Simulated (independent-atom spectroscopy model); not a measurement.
**Ba₂SrIrO₆: microprobe k-ratios**

Material: Ba₂SrIrO₆, density 6.91 g/cm³ (from a cell in the Crystallography Open Database). k-ratios are calculated against notional pure-element standards by Monte Carlo with 8000 tracks; absorption is included, secondary fluorescence is not, and H to Be give no line. Absorption of lines under 1 keV comes from tables that are poor there, so their k-ratios are uncertain by tens of per cent; lines near an edge of the matrix are ill-defined too.

Beam 20 keV at normal incidence, take-off angle 52.5°.

```
 line  mass share (%)  k-ratio  k / mass fraction  escaping fraction  mean depth (nm)
Ba Lα            42.2    0.373               0.88               0.87              370
Sr Lα            13.5    0.100               0.74               0.56              420
Ir Mα            29.5    0.216               0.73               0.57              410
 O Kα            14.8   0.0675               0.46               0.21              450
```

Run: 0.96 s of CPU time on 1 thread of Intel(R) Xeon(R) Processor @ 2.60GHz (shared host), peak memory 0.87 GiB. The time includes the standards where they had not yet been cached.
